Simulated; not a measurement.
Ga2O3 in space group C2/m (No. 12; Pearson symbol mS20) under volume change, PBEsol (plane waves, PAW), shape and atoms relaxed at each volume.

```
V (Å³/atom)  E − E(relaxed) (meV/atom)  P (GPa)  gap on the k-mesh (eV)
-----------  -------------------------  -------  ----------------------
9.609                             50.4    16.69                    2.91
9.926                             21.8    11.50                    2.72
10.243                             5.2     5.41                    2.47
10.560                             0.0     0.00                    2.23
10.877                             4.7    -4.70                    2.01
11.193                            18.1    -8.75                    1.79
11.510                            38.9   -12.20                    1.58
```

Task: What does a third-order Birch–Murnaghan fit to the pressures, over all seven volumes, give for V₀, B₀ and B′?

Result: V₀ = 10.57 Å³/atom, B₀ = 162 GPa, B′ = 2.2. The fit is rough: between the two smallest volumes the pressure rises less steeply than before, as the cell changes shape (its c axis, which shortens under compression down to 9.926 Å³/atom, lengthens again in this last step). This pulls B′ down, so it shouldn't be read as the B′ of the crystal near equilibrium, and a fit to the energies gives somewhat different values.

Task: How does the gap respond to pressure, on average over the seven volumes?

Result: dE_g/d ln V ≈ -7.5 eV, so dE_g/dP = −(dE_g/d ln V)/B₀ ≈ 46 meV/GPa (for the gap sampled on this mesh).

The PBEsol relaxation kept the symmetry of its start. Spin–orbit coupling is left out wherever it is not named.

Potentials: the earlier of the program's two PAW sets. The files were generated under PBE; for other functionals the program regenerates the frozen cores, and for LDA and PBEsol the local potential too.
